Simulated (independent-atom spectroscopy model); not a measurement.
# Angle-resolved photoemission from 4.6 nm Pd on MgO

Simulated: angle-resolved photoelectron peak ratio of a uniform film on a substrate, with effective attenuation lengths from TPP-2M inelastic mean free paths (nominal band gaps) corrected for elastic scattering by the single-scattering albedo, Dirac-Hartree-Slater cross sections, magic-angle geometry in the dipole approximation. Angles are from the surface normal. Film Pd (11.41 g/cm³) on MgO (3.58 g/cm³), photon energy 5414.7 eV, peaks Pd 2p3/2 (film) and Mg 1s (substrate).

Attenuation lengths: 2.18 nm for the film peak in the film, 3.73 nm for the substrate peak in the film and 7.19 nm in the substrate.

The ratio is R = R∞·[1 − exp(−d/(L_f cos θ))]/exp(−d/(L_s cos θ)), with L_f and L_s the first two lengths and R∞ = 3.115 the ratio of the bulk signals, which holds the third.

| emission angle (°) | film/substrate ratio |
| --- | --- |
| 0 | 9.38 |
| 10 | 9.61 |
| 20 | 10.3 |
| 30 | 11.8 |
| 40 | 14.6 |
| 45 | 16.9 |
| 50 | 20.4 |
| 55 | 26.0 |
